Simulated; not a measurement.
This cell of ZrN (rock salt) is off equilibrium:

```xyz
2
Lattice="0.0000 2.2931 2.2931 2.2931 0.0000 2.2931 2.2931 2.2931 0.0000" Properties=species:S:1:pos:R:3 pbc="T T T"
N      0.0000     0.0000     0.0333
Zr     2.2931     2.2931     2.2880
```

Computed with r2SCAN (plane waves to 500 eV, PAW, scalar-relativistic). k mesh 17×17×17 (Γ-centred), Fermi-Dirac smearing 0.05 eV. Compression counts positive. With partly filled bands, energies and forces of such displacements shift with the k mesh and the smearing. ZrN is run without spin polarisation. ZrN was relaxed with its symmetry unable to fall.

Task: Predict the force on every atom, in eV/Å.

Result: 
| atom | Fx | Fy | Fz |
|---|---|---|---|
| N1 | 0.000 | 0.000 | -0.406 |
| Zr2 | 0.000 | 0.000 | 0.406 |

Task: What is the stress tensor (GPa)?

Result: 
```
    0.0      0.0      0.0
    0.0      0.0      0.0
    0.0      0.0      0.5
```
The pressure, a third of the trace, is 0.2 GPa.

(A displaced cell: forces are minus the slopes of the energy, force constants its curvatures, and phonons follow from these.)
